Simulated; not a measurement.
A run. Input:

Input:
```yaml
crystal:
  lattice:
    - [-3.0516869703, 3.0516869703, 4.2989617077]
    - [3.0516869703, -3.0516869703, 4.2989617077]
    - [3.0516869703, 3.0516869703, -4.2989617077]
  atoms:
    - { symbol: Mg, position: [0.0, 0.0, 0.0] }
    - { symbol: Co, position: [0.3976914967, 0.3976914967, 0.6381872545] }
    - { symbol: Co, position: [0.6023085033, 0.2404957578, 0.0] }
    - { symbol: Co, position: [0.7595042422, 0.7595042422, 0.3618127455] }
    - { symbol: Co, position: [0.2404957578, 0.6023085033, 0.0] }
    - { symbol: Ge, position: [0.4600716436, 0.4600716436, 0.3315399622] }
    - { symbol: Ge, position: [0.5399283564, 0.8714683185, 0.0] }
    - { symbol: Ge, position: [0.1285316815, 0.1285316815, 0.6684600378] }
    - { symbol: Ge, position: [0.8714683185, 0.5399283564, 0.0] }
    - { symbol: Ge, position: [0.5, 0.0, 0.5] }
    - { symbol: Ge, position: [0.0, 0.5, 0.5] }
kpoints:
  mp_grid: { grid: [10, 10, 10] }
hamiltonian:
  xc: r2scan
  pseudopotentials: { kind: paw }
scf:
  occupations: { method: gaussian, width: 0.05 }
relax:
  f_tol: 0.01
  max_steps: 60
  cell: { stress_tol: 0.015 }
output: { eigenvalues: true }
```

Output (shortened):

```
Pseudopotential: Mg, paw, valence charge 10
Pseudopotential: Co, paw, valence charge 17
Pseudopotential: Ge, paw, valence charge 14
Functional definition: r2SCAN
Crystal: 11 atoms, lattice volume = 160.141 Å³
Basis set: ecut = 500 eV, 4015 PW (Γ), exchange–correlation on 180×180×180 points (64 copies of the dense FFT grid, shifted against one another)
Bands: 98, of which v1, the nominal top of the filled ones, is band 81 counted from 1 (80 counted from 0)
Symmetry: 8 space group operations
Space group: I-42m (ITA 121), of the structure as read, at distance tolerance 5.4e-5 Å
k-points: 102 of 1000 (time reversal used)
SCF iter   1: F=—  HF=-48271.196980 eV  |F-HF|=—  |Δ(HF+E_count)|=         —  Δρ=1.95e-2  dr2=4.80e-1  dr2_τ=1.82e-1  ethr=1.77e-3  ⟨swp⟩=5.6  Hψ=34006  notcnv=0  defer=309
preconditioner: auto → Kerker (q_TF=auto, 2.734 Å⁻¹)
SCF iter   2: F=—  HF=-48271.450316 eV  |F-HF|=—  |Δ(HF+E_count)|=   2.53e-1  Δρ=1.58e-2  dr2=2.34e-1  dr2_τ=1.88e-3  ethr=2.96e-4  ⟨swp⟩=2.5  Hψ=16072  notcnv=0  defer=1019
SCF iter   3: F=—  HF=-48271.431815 eV  |F-HF|=—  |Δ(HF+E_count)|=   1.85e-2  Δρ=9.30e-3  dr2=1.31e-1  dr2_τ=5.08e-4  ethr=1.45e-4  ⟨swp⟩=2.0  Hψ=12049  notcnv=0  defer=1019
SCF iter   4: F=—  HF=-48271.424802 eV  |F-HF|=—  |Δ(HF+E_count)|=   7.01e-3  Δρ=2.96e-3  dr2=1.91e-2  dr2_τ=6.68e-4  ethr=8.06e-5  ⟨swp⟩=1.3  Hψ=9179  notcnv=0  defer=1019
SCF iter   5: F=—  HF=-48271.425216 eV  |F-HF|=—  |Δ(HF+E_count)|=   4.14e-4  Δρ=1.75e-3  dr2=4.51e-3  dr2_τ=3.71e-5  ethr=1.18e-5  ⟨swp⟩=2.0  Hψ=10817  notcnv=0  defer=1019
SCF iter   6: F=—  HF=-48271.425573 eV  |F-HF|=—  |Δ(HF+E_count)|=   3.58e-4  Δρ=1.18e-3  dr2=2.54e-3  dr2_τ=8.92e-6  ethr=2.78e-6  ⟨swp⟩=2.0  Hψ=11556  notcnv=0  defer=1019
SCF iter   7: F=—  HF=-48271.425541 eV  |F-HF|=—  |Δ(HF+E_count)|=   3.22e-5  Δρ=1.19e-3  dr2=1.99e-3  dr2_τ=3.29e-5  ethr=1.57e-6  ⟨swp⟩=1.0  Hψ=9198  notcnv=0  defer=1019
SCF iter   8: F=—  HF=-48271.425394 eV  |F-HF|=—  |Δ(HF+E_count)|=   1.47e-4  Δρ=7.77e-5  dr2=1.74e-5  dr2_τ=1.15e-6  ethr=1.23e-6  ⟨swp⟩=2.0  Hψ=10667  notcnv=0  defer=1019
SCF iter  12: F=-48271.425323 eV  HF=-48271.425323 eV  |F-HF|=2.97e-8  |Δ(HF+E_count)|=   1.93e-8  Δρ=5.11e-6  dr2=4.26e-8  dr2_τ=2.52e-10  ethr=6.17e-11  ⟨swp⟩=3.0  Hψ=30647  notcnv=0
SCF 1 converged in 12 iterations: F = -48271.425323 eV  dr2 = 4.26e-8
relax step   1: F+E_penalty+E_count = -48271.42532344 eV  Δ(F+E_penalty+E_count) = +0.000e0 eV  max|allowed force component| = 1.010e-2 eV/Å  Δτ_max = 0.0000 Å  P = -0.009 GPa  Ω = 160.141 Å³  (12 SCF iters, dr2 threshold 1.00e-7 eV, accepted)
Crystal: 11 atoms, lattice volume = 160.137 Å³
iter 1 solved again at ethr=7.48e-9 eV; its pass at ethr=3.10e-3 eV (dr2=1.21e-5 eV) is discarded
SCF iter   1: F=—  HF=-48271.425285 eV  |F-HF|=—  |Δ(HF+E_count)|=         —  Δρ=7.74e-5  dr2=1.16e-5  dr2_τ=1.72e-4  ethr=7.48e-9  ⟨swp⟩=2.0  Hψ=31070  notcnv=0
preconditioner: auto → Kerker (q_TF=auto, 2.734 Å⁻¹)
SCF iter   2: F=—  HF=-48271.425341 eV  |F-HF|=—  |Δ(HF+E_count)|=   5.58e-5  Δρ=5.66e-5  dr2=4.00e-6  dr2_τ=2.15e-7  ethr=7.13e-9  ⟨swp⟩=2.0  Hψ=18269  notcnv=0
SCF iter   3: F=—  HF=-48271.425341 eV  |F-HF|=—  |Δ(HF+E_count)|=   1.70e-7  Δρ=6.95e-5  dr2=6.71e-6  dr2_τ=2.81e-8  ethr=2.47e-9  ⟨swp⟩=2.0  Hψ=12397  notcnv=0
SCF iter   4: F=—  HF=-48271.425341 eV  |F-HF|=—  |Δ(HF+E_count)|=   6.37e-7  Δρ=1.51e-5  dr2=5.27e-7  dr2_τ=4.62e-8  ethr=2.47e-9  ⟨swp⟩=2.0  Hψ=11869  notcnv=0
SCF iter   5: F=—  HF=-48271.425340 eV  |F-HF|=—  |Δ(HF+E_count)|=   9.58e-8  Δρ=6.99e-6  dr2=7.08e-8  dr2_τ=2.89e-9  ethr=3.25e-10  ⟨swp⟩=2.0  Hψ=12941  notcnv=0
SCF iter   6: F=—  HF=-48271.425340 eV  |F-HF|=—  |Δ(HF+E_count)|=  4.66e-10  Δρ=3.28e-6  dr2=1.69e-8  dr2_τ=4.54e-10  ethr=4.37e-11  ⟨swp⟩=2.0  Hψ=12924  notcnv=0
SCF iter   7: F=-48271.425340 eV  HF=-48271.425340 eV  |F-HF|=1.39e-9  |Δ(HF+E_count)|=  3.20e-10  Δρ=1.01e-6  dr2=1.97e-9  dr2_τ=4.52e-11  ethr=3.94e-12  ⟨swp⟩=4.0  Hψ=29887  notcnv=0
SCF 2 converged in 7 iterations: F = -48271.425340 eV  dr2 = 1.97e-9
relax step   2: F+E_penalty+E_count = -48271.42534047 eV  Δ(F+E_penalty+E_count) = -1.703e-5 eV  max|allowed force component| = 5.201e-3 eV/Å  Δτ_max = 0.0005 Å  P = -0.003 GPa  Ω = 160.137 Å³  energy of the carried Pulay correction = +2.388e-6 eV  (7 SCF …
Crystal: 11 atoms, lattice volume = 160.137 Å³
iter 1 solved again at ethr=9.81e-8 eV; its pass at ethr=3.10e-3 eV (dr2=1.59e-4 eV) is discarded
SCF iter   1: F=—  HF=-48271.425392 eV  |F-HF|=—  |Δ(HF+E_count)|=         —  Δρ=8.66e-7  dr2=2.23e-9  dr2_τ=1.05e-10  ethr=9.81e-8  ⟨swp⟩=4.0  Hψ=62354  notcnv=0
preconditioner: auto → Kerker (q_TF=auto, 2.734 Å⁻¹)
SCF iter   2: F=—  HF=-48271.425338 eV  |F-HF|=—  |Δ(HF+E_count)|=   5.44e-5  Δρ=5.18e-7  dr2=7.45e-10  dr2_τ=7.02e-11  ethr=1.38e-12  ⟨swp⟩=4.1  Hψ=28436  notcnv=0
SCF iter   3: F=—  HF=-48271.425338 eV  |F-HF|=—  |Δ(HF+E_count)|=  1.96e-10  Δρ=9.82e-7  dr2=1.43e-9  dr2_τ=8.76e-12  ethr=1.00e-12  ⟨swp⟩=2.0  Hψ=11630  notcnv=0
SCF iter   4: F=—  HF=-48271.425338 eV  |F-HF|=—  |Δ(HF+E_count)|=  3.64e-11  Δρ=1.11e-6  dr2=1.47e-9  dr2_τ=8.83e-12  ethr=1.00e-12  ⟨swp⟩=2.0  Hψ=12137  notcnv=0
SCF iter   5: F=—  HF=-48271.425338 eV  |F-HF|=—  |Δ(HF+E_count)|=  1.38e-10  Δρ=2.36e-7  dr2=9.18e-11  dr2_τ=9.36e-12  ethr=1.00e-12  ⟨swp⟩=1.4  Hψ=10117  notcnv=0
SCF iter   6: F=—  HF=-48271.425338 eV  |F-HF|=—  |Δ(HF+E_count)|=  7.28e-12  Δρ=1.94e-7  dr2=5.84e-11  dr2_τ=1.94e-12  ethr=1.00e-12  ⟨swp⟩=1.0  Hψ=9996  notcnv=0
SCF iter   7: F=-48271.425338 eV  HF=-48271.425338 eV  |F-HF|=3.64e-11  |Δ(HF+E_count)|=  3.64e-11  Δρ=4.95e-8  dr2=3.61e-12  dr2_τ=1.53e-13  ethr=1.00e-12  ⟨swp⟩=4.6  Hψ=40391  notcnv=0
SCF 3 converged in 7 iterations: F = -48271.425338 eV  dr2 = 3.61e-12
relax step   3: F+E_penalty+E_count = -48271.42533787 eV  Δ(F+E_penalty+E_count) = +2.602e-6 eV  max|allowed force component| = 5.201e-3 eV/Å  Δτ_max = 0.0000 Å  P = -0.003 GPa  Ω = 160.137 Å³  stress off target by 4.87e-3 GPa  SCF on the basis re-selected at …
basis re-selected at this cell: Δ(F+E_penalty+E_count) = +2.602e-6 eV, ΔP = +0.000 GPa vs the last step
the relaxation is at rest under the 8 symmetry operations that the run kept from its start: a minimum is not shown …
SCF converged after 7 iterations
Free energy (F): -48271.425338 eV
Harris-Foulkes:  -48271.425338 eV  (|F-HF|=3.64e-11)
Internal energy: -48271.421547 eV  (E = F + TS)
E sigma→0 (E₀):  -48271.423442 eV
Entropy (-TS):   -0.003791 eV (-0.345 meV/atom)
Fermi energy:    13.936256 eV
--- Per-component energies (eV) ---
  E_band       = -2187.458698
  E_kinetic    = 2583.393744
  E_local      = -28859.016292  (includes V_loc(G=0)·N_el)
  E_nonlocal   = 4449.671543
  E_hartree    = 12488.539069
  E_xc         = -1079.927971
  E_vxc        = -1380.040211  (∫ρ·V_xc dr)
  E_paw        = -18605.293366  (= ΣΔE_a)
  E_vpaw       = -4044.768263  (= ΣTr[D̂ρ^β])
  E_aug_tail   = 0.000235  (compensation charges beyond the density's cutoff)
  E_vtau       = 86.222490  (kinetic-family band-sum trace: ∫τ·v_τ [+ j·A + Jᵃ·Aᵃ] dr)
  E_ewald      = -19241.066881
  E_core_change = -7.721628  (= ΣΔE_core)
  E_smearing   = -0.003791  (= −TS)
  E_closure    = 0.000000  (closes the sum)
  Σ components = -48271.425338   (vs F -48271.425338, Δ=0.00e0)
  [band-id]    e_kinetic+e_local+e_nonlocal+2·e_hartree+e_vxc+e_vpaw+e_augmentation_tail+e_vtau = -2187.458615   (vs E_band -2187.458698, Δ=8.29e-5)
--- Forces (eV/Å), atoms counted from 1 ---
  atom   1  Mg     0.00000000     0.00000000     0.00000000
  atom   2  Co     0.00123499     0.00123499     0.00520123
  atom   3  Co     0.00123499    -0.00123499    -0.00520123
  atom   4  Co    -0.00123499    -0.00123499     0.00520123
  atom   5  Co    -0.00123499     0.00123499    -0.00520123
  atom   6  Ge    -0.00036012    -0.00036012    -0.00070198
  atom   7  Ge    -0.00036012     0.00036012     0.00070198
  atom   8  Ge     0.00036012     0.00036012    -0.00070198
  atom   9  Ge     0.00036012    -0.00036012     0.00070198
  atom  10  Ge     0.00000000     0.00000000     0.00000000
  atom  11  Ge     0.00000000     0.00000000     0.00000000
  max |Σ_I F_I| component: 4.38e-17 eV/Å
--- Stress (GPa, compression-positive) ---
       -0.004873       0.000000       0.000000
        0.000000      -0.004873       0.000000
        0.000000       0.000000      -0.000734
  P = ⅓ Tr σ = -0.0035 GPa (-0.035 kbar)
--- Band table (eV; the first three rows and the last of 102) ---
  k-point 0: bands = ["-84.5402", "-84.5341", "-84.5341", "-84.5288", "-65.4076", "-46.5465", "-46.5312", "-46.5312", "-46.4948", "-46.4889", "-46.4572", "-46.4572", "-46.4497", "-46.2408", "-46.2176", "-46.2176", "-46.2071", "-30.5634", "-30.4818", …
  k-point 1: bands = ["-84.5402", "-84.5341", "-84.5341", "-84.5288", "-65.4076", "-46.5464", "-46.5312", "-46.5312", "-46.4948", "-46.4889", "-46.4572", "-46.4572", "-46.4497", "-46.2408", "-46.2176", "-46.2176", "-46.2071", "-30.5634", "-30.4818", …
  k-point 2: bands = ["-84.5402", "-84.5341", "-84.5341", "-84.5288", "-65.4076", "-46.5462", "-46.5313", "-46.5313", "-46.4948", "-46.4889", "-46.4572", "-46.4572", "-46.4498", "-46.2408", "-46.2176", "-46.2176", "-46.2071", "-30.5634", "-30.4818", …
  k-point 101: bands = ["-84.5402", "-84.5341", "-84.5341", "-84.5288", "-65.4076", "-46.5465", "-46.5310", "-46.5310", "-46.4948", "-46.4890", "-46.4571", "-46.4571", "-46.4503", "-46.2411", "-46.2176", "-46.2176", "-46.2068", "-30.5634", "-30.4818", …
--- Relaxed structure (2 steps of the walk, 2 accepted, 1 SCFs on fresh bases) ---
  F+E_penalty+E_count = -48271.42533787 eV   max|allowed force component| = 5.201e-3 eV/Å   (the final SCF, on the basis selected at the relaxed cell)
  cell:  # Å, volume = 160.1371 Å³
    - [-3.051530403369452, 3.051530403369452, 4.299289328889662]
    - [3.051530403369452, -3.051530403369452, 4.299289328889662]
    - [3.051530403369452, 3.051530403369452, -4.299289328889662]
  atoms:
    - { symbol: Mg, position: [0.0, 0.0, 0.0] }
    - { symbol: Co, position: [0.39774244281269777, 0.39774244281269777, 0.6381872921111261] }
    - { symbol: Co, position: [0.6022575571873021, 0.2404448492984282, 0.0] }
    - { symbol: Co, position: [0.7595551507015716, 0.7595551507015716, 0.3618127078888739] }
    - { symbol: Co, position: [0.2404448492984282, 0.6022575571873021, 0.0] }
    - { symbol: Ge, position: [0.46014494529435795, 0.46014494529435795, 0.33159884511046034] }
    - { symbol: Ge, position: [0.5398550547056419, 0.8714538998161022, 0.0] }
    - { symbol: Ge, position: [0.1285461001838975, 0.1285461001838975, 0.6684011548895396] }
    - { symbol: Ge, position: [0.8714538998161022, 0.5398550547056419, 0.0] }
    - { symbol: Ge, position: [0.5, 0.0, 0.5] }
    - { symbol: Ge, position: [0.0, 0.5, 0.5] }
```

Cost: very roughly 13 core-minutes on shared cores.

The workflow started from a Materials Project entry (that database holds measured and hypothetical structures alike); the Crystallography Open Database copy checked does not list it. Its standing as an ambient phase is unchecked. Symmetry was held in the r²SCAN relaxation; its stability against distortions is not shown here. No spin polarisation was allowed. Scalar-relativistic: spin–orbit coupling is off unless named, which matters more the heavier the elements.

Potentials: the later of the program's two PAW sets.

The program is a plane-wave DFT code.
